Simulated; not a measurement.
PI$_{2}$:
```cif
data_I4P2
_chemical_formula_sum 'P2 I4'
_space_group_name_H-M_alt 'P 1'
_space_group_IT_number 1
_cell_length_a 7.12155
_cell_length_b 6.79665
_cell_length_c 4.20790
_cell_angle_alpha 81.479
_cell_angle_beta 75.122
_cell_angle_gamma 80.840
loop_
_space_group_symop_operation_xyz
  'x, y, z'
loop_
_atom_site_label
_atom_site_type_symbol
_atom_site_fract_x
_atom_site_fract_y
_atom_site_fract_z
_atom_site_occupancy
P1 P 0.03846 0.85887 0.38147 1
P2 P 0.96154 0.14113 0.61853 1
I1 I 0.34748 0.77134 0.57093 1
I2 I 0.65252 0.22866 0.42907 1
I3 I 0.80065 0.68223 0.82544 1
I4 I 0.19935 0.31777 0.17456 1
```

Relaxed with LDA.

Task: Give the optical modes at the zone centre with their infrared activity from DFPT, plane-wave PAW LDA.

Result: Transverse frequencies, without the LO–TO term; a row sums one degenerate level.

| ω (cm⁻¹) | degeneracy | IR ((D/Å)²/amu) | activity | symmetry |
|---|---|---|---|---|
| 37 | 1 | 0.00 | IR-inactive | Ag |
| 48 | 1 | 0.00 | IR-inactive | Ag |
| 53 | 1 | 0.09 | IR | Au |
| 61 | 1 | 0.00 | IR-inactive | Ag |
| 70 | 1 | 0.14 | IR | Au |
| 74 | 1 | 1.03 | IR | Au |
| 81 | 1 | 0.00 | IR-inactive | Ag |
| 87 | 1 | 0.00 | IR-inactive | Ag |
| 104 | 1 | 0.64 | IR | Au |
| 114 | 1 | 0.00 | IR-inactive | Ag |
| 282 | 1 | 3.41 | IR | Au |
| 285 | 1 | 0.00 | IR-inactive | Ag |
| 308 | 1 | 0.00 | IR-inactive | Ag |
| 312 | 1 | 5.44 | IR | Au |
| 436 | 1 | 0.00 | IR-inactive | Ag |

Task: How high does the top mode go among those that the LO–TO term moves?

Result: 285 cm⁻¹ for q along x, 287 cm⁻¹ for q along y, 321 cm⁻¹ for q along z.

Space group P-1. The workflow started from an entry of the Crystallography Open Database (COD, 120 K). Its standing as an ambient phase is unchecked. The LDA relaxation kept the symmetry of its start; phonons on a q-mesh show no instability. A crystal of weakly bound molecules computed without a dispersion correction: the cell and the soft elastic constants depend strongly on that. Spin–orbit coupling is left out wherever it is not named.

Potentials: the later of the program's two PAW sets.
